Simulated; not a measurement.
Input:

Input:
```yaml
crystal:
  lattice:
    - [0.0, 2.600788744, 2.600788744]
    - [2.600788744, 0.0, 2.600788744]
    - [2.600788744, 2.600788744, 0.0]
  atoms:
    - { symbol: Pt, position: [0.0, 0.0, 0.0] }
    - { symbol: W, position: [0.5, 0.5, 0.5] }
kpoints:
  mp_grid: { grid: [14, 14, 14] }
basis: { xc_grid: 2 }
hamiltonian:
  xc: pbesol
  pseudopotentials: { paw: { folder: ./paw }, kind: paw }
scf:
  occupations: { method: gaussian, width: 0.1 }
relax:
  f_tol: 0.002
  max_steps: 60
  cell: { stress_tol: 0.015 }
output: { eigenvalues: true }
```

Output (shortened):

```
Pseudopotential: Pt, paw, valence charge 18
Pseudopotential: W, paw, valence charge 14
Functional definition: PBEsol
Crystal: 2 atoms, lattice volume = 35.184 Å³
Basis set: ecut = 420 eV, 701 PW (Γ), exchange–correlation on 50×50×50 points (8 copies of the dense FFT grid, shifted against one another)
Bands: 20, of which v1, the nominal top of the filled ones, is band 16 counted from 1 (15 counted from 0)
Symmetry: 48 space group operations
Space group: Fm-3m (ITA 225), of the structure as read, at distance tolerance 3.3e-5 Å
k-points: 104 of 2744
SCF iter   1: F=—  HF=-22641.832128 eV  |F-HF|=—  |Δ(HF+E_count)|=         —  Δρ=8.61e-2  dr2=2.53e0  ethr=3.10e-3  ⟨swp⟩=3.9  Hψ=7933  notcnv=0
preconditioner: auto → Kerker (q_TF=auto, 2.686 Å⁻¹)
SCF iter   2: F=—  HF=-22641.283047 eV  |F-HF|=—  |Δ(HF+E_count)|=   5.49e-1  Δρ=4.27e-2  dr2=5.48e-1  ethr=3.10e-3  ⟨swp⟩=2.2  Hψ=3849  notcnv=0  defer=19
SCF iter   3: F=—  HF=-22641.136339 eV  |F-HF|=—  |Δ(HF+E_count)|=   1.47e-1  Δρ=7.13e-3  dr2=1.35e-2  ethr=1.71e-3  ⟨swp⟩=2.0  Hψ=3242  notcnv=0  defer=22
SCF iter   4: F=—  HF=-22641.134734 eV  |F-HF|=—  |Δ(HF+E_count)|=   1.60e-3  Δρ=1.02e-3  dr2=3.85e-4  ethr=4.22e-5  ⟨swp⟩=1.3  Hψ=3161  notcnv=0  defer=21
SCF iter   5: F=—  HF=-22641.134681 eV  |F-HF|=—  |Δ(HF+E_count)|=   5.35e-5  Δρ=3.03e-4  dr2=2.78e-5  ethr=1.20e-6  ⟨swp⟩=2.2  Hψ=3137  notcnv=0  defer=21
SCF iter   6: F=—  HF=-22641.134678 eV  |F-HF|=—  |Δ(HF+E_count)|=   2.39e-6  Δρ=5.60e-5  dr2=8.55e-7  ethr=8.68e-8  ⟨swp⟩=2.3  Hψ=3468  notcnv=0  defer=21
SCF iter   7: F=-22641.134678 eV  HF=-22641.134678 eV  |F-HF|=2.92e-9  |Δ(HF+E_count)|=   7.92e-8  Δρ=8.91e-6  dr2=2.30e-8  ethr=3.13e-10  ⟨swp⟩=5.6  Hψ=8030  notcnv=0
SCF 1 converged in 7 iterations: F = -22641.134678 eV  dr2 = 2.30e-8
relax step   1: F+E_penalty+E_count = -22641.13467820 eV  Δ(F+E_penalty+E_count) = +0.000e0 eV  max|allowed force component| = 0.0 eV/Å  Δτ_max = 0.0000 Å  P = +0.009 GPa  Ω = 35.184 Å³  (7 SCF iters, dr2 threshold 1.00e-7 eV, accepted)
Crystal: 2 atoms, lattice volume = 35.184 Å³
iter 1 solved again at ethr=2.12e-8 eV; its pass at ethr=3.10e-3 eV (dr2=6.77e-6 eV) is discarded
SCF iter   1: F=—  HF=-22641.134680 eV  |F-HF|=—  |Δ(HF+E_count)|=         —  Δρ=8.86e-6  dr2=2.29e-8  ethr=2.12e-8  ⟨swp⟩=3.3  Hψ=14035  notcnv=0
preconditioner: auto → Kerker (q_TF=auto, 2.686 Å⁻¹)
SCF iter   2: F=—  HF=-22641.134678 eV  |F-HF|=—  |Δ(HF+E_count)|=   1.81e-6  Δρ=5.90e-6  dr2=1.07e-8  ethr=7.16e-11  ⟨swp⟩=2.1  Hψ=3242  notcnv=0
SCF iter   3: F=—  HF=-22641.134678 eV  |F-HF|=—  |Δ(HF+E_count)|=   1.16e-9  Δρ=5.46e-7  dr2=8.80e-11  ethr=3.35e-11  ⟨swp⟩=1.9  Hψ=2559  notcnv=0
SCF iter   4: F=—  HF=-22641.134678 eV  |F-HF|=—  |Δ(HF+E_count)|=  7.28e-12  Δρ=2.48e-7  dr2=2.23e-11  ethr=1.00e-12  ⟨swp⟩=1.4  Hψ=2233  notcnv=0
iter 5 did not close the SCF: its close was put off for the readings that it lacked (scf_convergence_deferred on its scf_iter line)
SCF iter   5: F=-22641.134678 eV  HF=-22641.134678 eV  |F-HF|=0.00e0  |Δ(HF+E_count)|=  3.64e-12  Δρ=5.68e-8  dr2=1.33e-12  ethr=1.00e-12  ⟨swp⟩=1.0  Hψ=2080  notcnv=0
iter 6 did not close the SCF: its close was put off for the readings that it lacked (scf_convergence_deferred on its scf_iter line)
SCF iter   6: F=-22641.134678 eV  HF=-22641.134678 eV  |F-HF|=3.64e-12  |Δ(HF+E_count)|=    0.00e0  Δρ=9.96e-9  dr2=2.87e-14  ethr=1.00e-12  ⟨swp⟩=1.0  Hψ=2080  notcnv=0
iter 7 did not close the SCF: its close was put off for the readings that it lacked (scf_convergence_deferred on its scf_iter line)
SCF iter   7: F=-22641.134678 eV  HF=-22641.134678 eV  |F-HF|=0.00e0  |Δ(HF+E_count)|=  3.64e-12  Δρ=2.04e-9  dr2=4.10e-16  ethr=1.00e-12  ⟨swp⟩=1.0  Hψ=2080  notcnv=0
iter 8 did not close the SCF: its close was put off for the readings that it lacked (scf_convergence_deferred on its scf_iter line)
SCF iter   8: F=-22641.134678 eV  HF=-22641.134678 eV  |F-HF|=0.00e0  |Δ(HF+E_count)|=  3.64e-12  Δρ=7.18e-10  dr2=2.51e-16  ethr=1.00e-12  ⟨swp⟩=1.0  Hψ=2080  notcnv=0
SCF iter   9: F=-22641.134678 eV  HF=-22641.134678 eV  |F-HF|=7.28e-12  |Δ(HF+E_count)|=  3.64e-12  Δρ=8.65e-11  dr2=2.60e-18  ethr=1.00e-12  ⟨swp⟩=1.8  Hψ=4975  notcnv=0
SCF 2 converged in 9 iterations: F = -22641.134678 eV  dr2 = 2.60e-18
relax step   2: F+E_penalty+E_count = -22641.13467820 eV  Δ(F+E_penalty+E_count) = -5.417e-9 eV  max|allowed force component| = 0.0 eV/Å  Δτ_max = 0.0000 Å  P = +0.010 GPa  Ω = 35.184 Å³  stress off target by 1.01e-2 GPa  SCF on the basis re-selected at this …
basis re-selected at this cell: Δ(F+E_penalty+E_count) = -5.417e-9 eV, ΔP = +0.001 GPa vs the last step
the relaxation is at rest under the 48 symmetry operations that the run kept from its start: a minimum is not shown …
SCF converged after 9 iterations
Stability not checked: this state was not tested for a lower state beside it, because too few of the mixer's solves of this state at the end of the SCF gave a …
Free energy (F): -22641.134678 eV
Harris-Foulkes:  -22641.134678 eV  (|F-HF|=7.28e-12)
Internal energy: -22641.118701 eV  (E = F + TS)
E sigma→0 (E₀):  -22641.126689 eV
Entropy (-TS):   -0.015978 eV (-7.989 meV/atom)
Fermi energy:    20.012599 eV
--- Per-component energies (eV) ---
  E_band       = -328.845567
  E_kinetic    = 1016.472335
  E_local      = -2435.469707  (includes V_loc(G=0)·N_el)
  E_nonlocal   = 184.981093
  E_hartree    = 946.301234
  E_xc         = -495.660455
  E_vxc        = -500.422722  (∫ρ·V_xc dr)
  E_paw        = -17798.018458  (= ΣΔE_a)
  E_vpaw       = -487.010280  (= ΣTr[D̂ρ^β])
  E_aug_tail   = 0.001245  (compensation charges beyond the density's cutoff)
  E_ewald      = -4060.234876
  E_core_change = 0.508889  (= ΣΔE_core)
  E_smearing   = -0.015978  (= −TS)
  E_closure    = 0.000000  (closes the sum)
  Σ components = -22641.134678   (vs F -22641.134678, Δ=0.00e0)
  [band-id]    e_kinetic+e_local+e_nonlocal+2·e_hartree+e_vxc+e_vpaw+e_augmentation_tail = -328.845567   (vs E_band -328.845567, Δ=8.84e-8)
--- Forces (eV/Å), atoms counted from 1 ---
  atom   1  Pt     0.00000000     0.00000000     0.00000000
  atom   2  W      0.00000000     0.00000000     0.00000000
  max |Σ_I F_I| component: 0.0 eV/Å
--- Stress (GPa, compression-positive) ---
        0.010103       0.000000       0.000000
        0.000000       0.010103       0.000000
        0.000000       0.000000       0.010103
  P = ⅓ Tr σ = 0.0101 GPa (0.101 kbar)
--- Band table (eV; the first three rows and the last of 104) ---
  k-point 0: bands = ["-79.3931", "-54.8611", "-33.5091", "-33.5091", "-33.5091", "-18.9863", "-18.9863", "-18.9863", "10.4349", "13.6554", "13.6554", "14.3224", "14.3224", "14.3224", "21.7866", "21.7866", "21.7866", "24.2335", "24.2335", "27.7782"]
  k-point 1: bands = ["-79.3930", "-54.8610", "-33.5095", "-33.5091", "-33.5091", "-18.9911", "-18.9880", "-18.9880", "10.5568", "13.7227", "13.7227", "14.3295", "14.3874", "14.3874", "21.6467", "21.7079", "21.7079", "23.8806", "23.8806", "27.9738"]
  k-point 2: bands = ["-79.3930", "-54.8609", "-33.5107", "-33.5092", "-33.5092", "-19.0044", "-18.9928", "-18.9928", "10.9170", "13.9219", "13.9219", "14.3558", "14.5784", "14.5784", "21.2502", "21.4620", "21.4620", "23.0541", "23.0541", "27.7008"]
  k-point 103: bands = ["-79.3925", "-54.8586", "-33.5247", "-33.5222", "-33.5122", "-19.0359", "-19.0309", "-19.0233", "14.1046", "14.1953", "14.6389", "14.9605", "15.9576", "16.9935", "18.6506", "19.7219", "20.3790", "20.8282", "22.3662", "22.9969"]
--- Relaxed structure (1 steps of the walk, 1 accepted, 1 SCFs on fresh bases) ---
  F+E_penalty+E_count = -22641.13467820 eV   max|allowed force component| = 0.0 eV/Å   (the final SCF, on the basis selected at the relaxed cell)
  cell:  # Å, volume = 35.1840 Å³
    - [0.0, 2.600788744, 2.600788744]
    - [2.600788744, 0.0, 2.600788744]
    - [2.600788744, 2.600788744, 0.0]
  atoms:
    - { symbol: Pt, position: [0.0, 0.0, 0.0] }
    - { symbol: W, position: [0.49999999999999994, 0.49999999999999994, 0.49999999999999994] }
```

Cost: roughly 8 core-seconds on shared cores.

The start of the workflow was typed in or built on a structure type; neither database checked (COD, Materials Project) lists it. Whether it is the stable phase at ambient conditions was not checked. The cell was relaxed with PBEsol under the symmetry of its start; whether a distortion lowers the energy is not shown. No spin polarisation was allowed. Its formation energy is positive at this level, so the cell may be metastable or incomplete. Scalar-relativistic: spin–orbit coupling is off unless named, which matters more the heavier the elements.

Potentials: the earlier of the program's two PAW sets. The files were generated under PBE; for other functionals the program regenerates the frozen cores, and for LDA and PBEsol the local potential too.

The program is a plane-wave DFT code.
